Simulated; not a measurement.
In DFT-PBE with PAW potentials, SiO₂ in the hexagonal phase (P6_222; Si on 3c, O on 6j) relaxes to a = 5.105 Å, c = 5.585 Å. Si has 4 nearest neighbours from 1.62 Å (tetrahedral); O has 2 nearest neighbours from 1.62 Å (bent). Against the elements it lies at -2.76 eV/atom, with no fitted shifts.

The Kohn–Sham gap is 5.54 eV (indirect). The valence maximum lies on the Γ–A line, 83 % of the way from Γ and the conduction minimum at Γ. The electron mass is 0.52 mₑ (isotropic). The hole mass is 2.3, 3.3, 3.3 mₑ (principal values).

The bulk modulus is 1320 kbar.

This is a known high-temperature phase of the composition, computed here at zero pressure and temperature. The PBE relaxation kept the symmetry of its start; its stability against distortions is not shown here. The references are the lowest solids computed at this level, not always the standard phases (solids in place of the gases).

Potentials: the later of the program's two PAW sets.
